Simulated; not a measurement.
Q: A sheet of SrZr2O5 (perovskite (001) sheet AB2X5, P4/mmm in the vacuum cell, 8 atoms) is relaxed with plane-wave PAW r²SCAN+D4. What in-plane lattice and thickness result?

A: a = 4.102 Å; 3.96 Å between the outermost nuclei.

Band gap: 3.18 eV (indirect). Conduction-band minimum: at Γ. Ionisation potential (Kohn–Sham): 4.35 eV. Electron affinity (Kohn–Sham): 1.17 eV. Hole effective mass, in the valley at M: 1.0 mₑ. Electron effective mass with spin–orbit coupling, in the valley at Γ: 1.1 mₑ. Gap with spin–orbit coupling: 3.18 eV. HSE06 ionisation potential: 5.01 eV. Bader charges: Zr +2.63, O -1.39 to -1.33, Sr +1.64 e.

The layer was typed in or built on a layer type; whether it exists free-standing was not checked. The cell was relaxed with r²SCAN+D4 under the symmetry of its start; whether a distortion lowers the energy is not shown. No spin polarisation was allowed. Spin–orbit coupling is left out wherever it is not named.

Potentials: the later of the program's two PAW sets.
